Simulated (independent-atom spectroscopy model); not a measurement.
Simulated ion backscattering from a thin film (Rutherford cross sections with L'Ecuyer screening, mean atomic weights, no energy loss or resonances); ideal resolution, and atoms about as light as the ion give no peak. Conditions: 1.5 MeV ⁴He ions, scattering angle 170°.

Q: Every element of the compound shows at least one peak. Which elements are present, and in what ratio?

| energy (keV) | relative intensity |
| --- | --- |
| 1145 | 100.0 |
| 1205 | 61.6 |
| 1264 | 86.6 |

In this model the signal per atom, relative to the largest, is 0.433 for the peak at 1145, 0.609 for the peak at 1205, 1.00 for the peak at 1264.

A: Nb₆Co₁₆Ge₇. Assignments: 1145 Co, 1205 Ge, 1264 Nb. Intensity over signal per atom gives Co 100.0/0.433 ≈ 230, Ge 61.6/0.609 ≈ 100, Nb 86.6/1.00 ≈ 87, in the ratio 16 : 7 : 6.
